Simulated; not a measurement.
MoP (WC type, space group P-6m2)

```xyz
2
Lattice="3.2350 0.0000 0.0000 -1.6175 2.8016 0.0000 0.0000 0.0000 3.1816" Properties=species:S:1:pos:R:3 pbc="T T T"
Mo     0.0000     0.0000     0.0000
P      1.6175     0.9339     1.5908
```

Equation-of-state scan: isotropic scaling of the cell above, V₀ being its volume. Symmetry pins the atoms to their sites.

Level of theory: r2SCAN (plane waves to 500 eV, PAW, scalar-relativistic). k mesh 17×17×15 (Γ-centred), Fermi-Dirac smearing 0.05 eV. Compression counts positive. MoP is run without spin polarisation. MoP was relaxed with its symmetry unable to fall.

At one point of the scan the stress tensor (GPa) is:

```
   -4.8      0.0      0.0
    0.0     -4.8      0.0
    0.0      0.0     -6.1
```

### Question
Which point is it?
(A) V/V₀ = 1.036
(B) V/V₀ = 1.024
(C) V/V₀ = 1.048
(D) V/V₀ = 1.012

### Answer
B, V/V₀ = 1.024

(Under strain, the slope of the energy per volume gives the stress and its curvature an elastic modulus.)
